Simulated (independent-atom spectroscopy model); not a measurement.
## Ion backscattering of CeAl₃Pd₂

Material: CeAl₃Pd₂, density 6.643 g/cm³ (from a cell in the Crystallography Open Database). Simulated ion backscattering from a thin film (Rutherford cross sections with L'Ecuyer screening, mean atomic weights, no energy loss or resonances); ideal resolution, and atoms about as light as the ion give no peak.

Conditions: 0.2 MeV ¹H ions, scattering angle 165°.

```tsv
energy (keV)	assignment	relative intensity	kinematic factor	cross section (b/sr)
172.7	Al	12.4	0.8634	5.61
192.7	Pd	100.0	0.9635	68.0
194.4	Ce	78.3	0.9721	107
```

Problem. How do the shares of the listed intensity compare with the atomic fractions?

Solution. Pd: 52.5 % of the intensity, 33.3 % of the atoms; Ce: 41.1 % of the intensity, 16.7 % of the atoms; Al: 6.5 % of the intensity, 50.0 % of the atoms. The Rutherford cross section grows roughly as Z².
